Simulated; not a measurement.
An input:

Input:
```yaml
crystal:
  lattice:
    - [3.595654602, 0.0, 0.0]
    - [-1.797827301, 3.1139282286, 0.0]
    - [0.0, 0.0, 5.6525512211]
  atoms:
    - { symbol: Zr, position: [0.0, 0.0, 0.0] }
    - { symbol: S, position: [0.3333333333, 0.6666666667, 0.2567612187] }
    - { symbol: S, position: [0.6666666667, 0.3333333333, 0.7432387813] }
kpoints:
  mp_grid: { grid: [9, 9, 5] }
  band_path:
    path:
      - [[0.0, 0.0, 0.0], [0.5, 0.0, 0.0], [0.3333333333, 0.3333333333, 0.0], [0.0, 0.0, 0.0], [0.0, 0.0, 0.5], [0.5, 0.0, 0.5], [0.3333333333, 0.3333333333, 0.5], [0.0, 0.0, 0.5]]  # Γ-M-K-Γ-A-L-H-A
      - [[0.5, 0.0, 0.5], [0.5, 0.0, 0.0]]  # L-M
      - [[0.3333333333, 0.3333333333, 0.5], [0.3333333333, 0.3333333333, 0.0]]  # H-K
      - [VBM, CBM]
    npoints: 12
basis: { xc_grid: 2 }
hamiltonian:
  xc: lda
  pseudopotentials: { kind: paw }
scf:
  n_extra_bands: 8
  convergence: { dr2_threshold: 0.0000000001 }
  occupations: { method: fixed }
checkpoint: { write: static.run }
output:
  forces: true
  stress: true
  eigenvalues: true
  cutoff_correction: 700 eV
  dos:
    e_range: [-15.0, 12.0]
    de: 0.05
    nscf_kmesh: { grid: [13, 13, 8] }
    projected: { site_lists: { cell: [S, Zr] } }
```

Task: How many symmetry operations and irreducible k-points will the run report?

Result: 12 operations, 50 of 405 k-points.

Task: With a cutoff of 420 eV, how many plane waves at Γ?

Result: 1231.

It took about 15 core-seconds (a rough figure) on shared server cores.

Space group P-3m1 (CdI2 type). The cell was relaxed with LDA under the symmetry of its start. No spin polarisation was allowed. A crystal of weakly bound layers computed without a dispersion correction: the cell and the soft elastic constants depend strongly on that.

Potentials: the later of the program's two PAW sets.

The program is a plane-wave DFT code.
